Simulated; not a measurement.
Relaxed candidate structures of Sc:

A. P6₃/mmc (No. 194), hP2, hcp (Mg type); a = b = 3.3309 Å, c = 5.1938 Å, α = β = 90.00°, γ = 120.00°; Sc 2d (0.667, 0.333, 0.250)

B. P6₃/mmc (No. 194), hP4; a = b = 3.3130 Å, c = 10.5377 Å, α = β = 90.00°, γ = 120.00°; Sc 2a (0.000, 0.000, 0.000); Sc 2c (0.333, 0.667, 0.250)

C. Im-3m (No. 229), cI2, bcc (W type); a = b = c = 3.6908 Å, α = β = γ = 90.00°; Sc 2a (0.000, 0.000, 0.000)

**Question.** Rank these by energy per atom (lowest first), as r2SCAN (plane waves to 500 eV, PAW, scalar-relativistic) gives it.

**Answer.** A (reference, the lowest among the structures calculated here), B (+0.03 eV/atom), C (+0.08 eV/atom)

Each run could gain symmetry but not lose that of its start, so entries can be saddle points. From databases, or of a type measured for this composition: P6₃/mmc, hP2, hcp (Mg type); bcc (C) is scandium's high-temperature phase, and B (double hcp) is a generated cell that was not matched to a known phase here. Energies are at zero temperature and pressure, without zero-point motion. The runs use different k-meshes, so differences are rounded accordingly. No spin polarisation in the result.
